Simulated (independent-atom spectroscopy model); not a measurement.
X-ray reflectivity of Hf / Pd / TaN / GaN

Calculated: specular X-ray reflectivity by Parratt recursion with Névot-Croce roughness and Henke factors; no beam divergence or background; θ is the grazing angle of incidence, not 2θ. Photon energy 8047.8 eV; layers from the top.

```
layer  density (g/cm³)  thickness (nm)  roughness of its top (nm)
   Hf            12.77            4.43                       0.61
   Pd            11.26            11.6                       0.98
  TaN            12.69            7.85                       0.79
  GaN             6.15       substrate                       0.42
```

(θ (°), log₁₀ R): (0.090, -0.01), (0.130, -0.02), (0.170, -0.03), (0.210, -0.04), (0.250, -0.05), (0.290, -0.06), (0.330, -0.08), (0.370, -0.11), (0.410, -0.16), (0.450, -0.32), (0.490, -0.89), (0.530, -0.93), (0.570, -1.52), (0.610, -1.58), (0.650, -1.49), (0.690, -1.97), (0.730, -2.33), (0.770, -1.96), (0.810, -2.07), (0.850, -2.66), (0.890, -2.68), (0.930, -2.36), (0.970, -2.49), (1.010, -3.09), (1.050, -3.16), (1.090, -2.76), (1.130, -2.81), (1.170, -3.32), (1.210, -3.79), (1.250, -3.22), (1.290, -3.14), (1.330, -3.50), (1.370, -4.36), (1.410, -3.75), (1.450, -3.49), (1.490, -3.68), (1.530, -4.48), (1.570, -4.42), (1.610, -3.87), (1.650, -3.88), (1.690, -4.38), (1.730, -5.49), (1.770, -4.38), (1.810, -4.16), (1.850, -4.41), (1.890, -5.44), (1.930, -5.10), (1.970, -4.54), (2.010, -4.57), (2.050, -5.10), (2.090, -6.69), (2.130, -5.05), (2.170, -4.83), (2.210, -5.07), (2.250, -6.10), (2.290, -5.81), (2.330, -5.21), (2.370, -5.22), (2.410, -5.70), (2.450, -6.96)

The reflectivity stays below one half from 0.45° on. Away from its ends the grid shows 11 minima deeper than 0.02 in log₁₀ R, and log₁₀ R is -7.0 at 2.45°.
